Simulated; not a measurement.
A geometry of ScF3 away from equilibrium: step 11 of the relaxation of a relaxed ScF3 cell displaced along its unstable phonon at q = Γ (411i cm⁻¹), largest move 0.15 Å. Level of theory: PBEsol (plane waves to 420 eV, PAW, scalar-relativistic). Γ-centred k-mesh 7×7×7 on the run's cell (coarser than for final values), Fermi–Dirac smearing 0.05 eV.

```yaml
crystal:
  lattice:
    - [-2.01575, 2.01575, 2.55855]
    - [2.01575, -2.01575, 2.55855]
    - [2.01575, 2.01575, -2.55855]
  atoms:
    - { symbol: F, position: [0.09155, 0.59155, 0.50000] }
    - { symbol: F, position: [0.33594, 0.33594, 0.00000] }
    - { symbol: F, position: [0.59155, 0.09155, 0.50000] }
    - { symbol: Sc, position: [0.97198, 0.97198, 0.00000] }
```

**Question.** Which atoms carry the largest force, and which way does it point?

**Answer.** 0.03 eV/Å, on F2 (atoms numbered as listed); on F2 its components are (0.00, 0.00, 0.03).

**Question.** What is the pressure?

**Answer.** +3.4 GPa, compression positive.

**Question.** How far above the relaxed end point is this geometry?

**Answer.** 0.30 eV/atom; the path ends in I4mm (No. 107).

No spin polarisation in the result. Without a van der Waals term the distances between weakly bound units are poorly fixed.

The run could not lose the symmetry of its start: the end is stationary, and may be a saddle point rather than a minimum.

The end of the path is a generated cell of ScF3: the first start was made by placing the elements on the sites of a structure type, and the end was not matched to a known phase here, so it may be hypothetical.
